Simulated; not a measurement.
CaS:
```
CaS
1.0
    0.00000     2.84789     2.84789
    2.84789     0.00000     2.84789
    2.84789     2.84789     0.00000
Ca S
1 1
Direct
  0.00000   0.00000   0.00000
  0.50000   0.50000   0.50000
```

Cartesian axes are those of the cell as given.

Problem. Give the high-frequency dielectric tensor and the Born effective charge tensors of the independent atoms from DFPT, plane-wave PAW r²SCAN.

Solution. 
ε∞:
```
4.59  0.00  0.00
0.00  4.59  0.00
0.00  0.00  4.59
```
Z* of atom 1 (Ca), rows: field, columns: displacement, in e:
```
2.33  0.00  0.00
0.00  2.33  0.00
0.00  0.00  2.33
```
Z* of atom 2 (S), rows: field, columns: displacement, in e:
```
-2.33   0.00   0.00
 0.00  -2.33   0.00
 0.00   0.00  -2.33
```

Static charges for comparison (Bader): Ca1 +1.52, S2 -1.52 e. Born charges measure polarisation by displacement and can exceed these by far.

Space group Fm-3m (rock salt). The cell was relaxed with r²SCAN under the symmetry of its start; phonons on a q-mesh show no instability.

Potentials: the later of the program's two PAW sets.
